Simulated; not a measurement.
# TaP2: a bulk modulus from differences

The structure comes from a proposed guess, relaxed at this level; another structure or a mixture of phases may lie lower.

Method: DFT PBE, scalar-relativistic, plane waves, PAW. Settings of the last relaxation (6-atom cell): 420 eV, 10×10×6 k points, Gaussian smearing of 0.10 eV, no spin polarisation.

```
CELL_PARAMETERS angstrom
4.44762 -1.64446 0.00000
4.44762 1.64446 0.00000
-3.68267 0.00000 6.57960
ATOMIC_POSITIONS crystal
Ta 0.16013 0.16013 0.20016
Ta 0.83987 0.83987 0.79984
P 0.13330 0.13330 0.52512
P 0.86670 0.86670 0.47488
P 0.59617 0.59617 0.89863
P 0.40383 0.40383 0.10137
```

The cell was set to several volumes, with shape and atoms relaxed at each where symmetry leaves them free. Pressure is positive in compression, and energies count from the lowest row. No row has a gap on its mesh.

```csv
row,V (Å³/atom),P (GPa),ΔE (meV/atom)
1,14.116,26.75,144.3
2,14.597,?,?
3,15.078,11.33,32.3
4,15.560,5.23,7.6
5,16.041,-0.01,0.0
6,16.522,-4.48,6.9
7,17.003,-8.31,26.3
8,17.645,-12.55,68.3
```

Question: Find B = −V·ΔP/ΔV from rows 4 and 6 and from rows 1 and 3, and from the two its slope B′ and its value B0 at zero pressure.

Answer: Rows 4 and 6 give −(15.560 + 16.522)/2 × (-4.48 − (5.23))/(16.522 − 15.560) = 161.9 GPa at a mean pressure of 0.38 GPa. Rows 1 and 3 give −(14.116 + 15.078)/2 × (11.33 − (26.75))/(15.078 − 14.116) = 234.0 GPa at a mean pressure of 19.04 GPa. So B′ = (234.0 − 161.9)/(19.04 − (0.38)) = 3.86 and B0 = 161.9 − 3.86 × (0.38) = 160.4 GPa. A third-order Birch–Murnaghan fit to all the energies gives B0 = 160.8 GPa and B′ = 4.1.

Question: Estimate the pressure and energy of row 2.

Answer: From row 5, V0 = 16.041 × (1 + (-0.01)/160.4) = 16.040 Å³/atom. Murnaghan's form P = (B0/B′)·[(V0/V)^B′ − 1] gives (160.4/3.86) × [(16.040/14.597)^3.86 − 1] = 18.24 GPa; the computed pressure is 18.45 GPa, so the estimate is off by -0.21 GPa. The work of compression from row 3, with the mean of the two pressures, gives ΔE = 32.3 + (18.24 + 11.33)/2 × (15.078 − 14.597)/160.2 × 1000 = 76.7 meV/atom (1 eV/Å³ = 160.2 GPa); the computed value is 76.7 meV/atom.

Spin–orbit coupling, which can matter for Ta, is left out. All volumes keep the k mesh of the relaxed cell. A later test with randomly moved atoms came back to the same energy, though modes that don't fit the test's cell weren't probed.

Wall times with 6 atoms in the input, where recorded: PBE cell relaxation (2 runs), 25 s to 1.8 min each; PBE fixed-volume relaxation (7 runs), 1.8 to 2.4 min each. They ran on one thread of Intel Xeon at 2.7 GHz. Launch command: `dft run input.yaml --threads 1 --pin off --max-ram 2560MiB --backend cpu --events-out ev --progress --plain --runs-dir out`. This isn't a like-for-like benchmark. The hosts were shared, so the times are rough. The program was a development build.
